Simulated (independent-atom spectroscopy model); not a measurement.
# X-ray reflectivity of Ir / Si

Calculated: specular X-ray reflectivity by Parratt recursion with Névot-Croce roughness and Henke factors; no beam divergence or background; θ is the grazing angle of incidence, not 2θ. Photon energy 8047.8 eV; layers from the top.

```
layer  density (g/cm³)  thickness (nm)  roughness of its top (nm)
   Ir            20.63            53.9                        0.4
   Si             2.33       substrate                       0.25
```

(θ (°), log₁₀ R): (0.070, -0.01), (0.090, -0.01), (0.110, -0.02), (0.130, -0.02), (0.150, -0.02), (0.170, -0.03), (0.190, -0.03), (0.210, -0.03), (0.230, -0.04), (0.250, -0.04), (0.270, -0.04), (0.290, -0.05), (0.310, -0.05), (0.330, -0.06), (0.350, -0.06), (0.370, -0.07), (0.390, -0.08), (0.410, -0.08), (0.430, -0.09), (0.450, -0.10), (0.470, -0.12), (0.490, -0.14), (0.510, -0.16), (0.530, -0.19), (0.550, -0.25), (0.570, -0.35), (0.590, -0.51), (0.610, -0.67), (0.630, -0.80), (0.650, -0.93), (0.670, -1.03), (0.690, -1.13), (0.710, -1.25), (0.730, -1.25), (0.750, -1.45), (0.770, -1.43), (0.790, -1.47), (0.810, -1.70), (0.830, -1.59), (0.850, -1.66), (0.870, -1.92), (0.890, -1.77), (0.910, -1.79), (0.930, -2.11), (0.950, -1.97), (0.970, -1.89), (0.990, -2.21), (1.010, -2.24), (1.030, -2.01), (1.050, -2.21)

The reflectivity stays below one half from 0.57° on. Away from its ends the grid shows 4 minima deeper than 0.02 in log₁₀ R, and log₁₀ R is -2.2 at 1.05°.
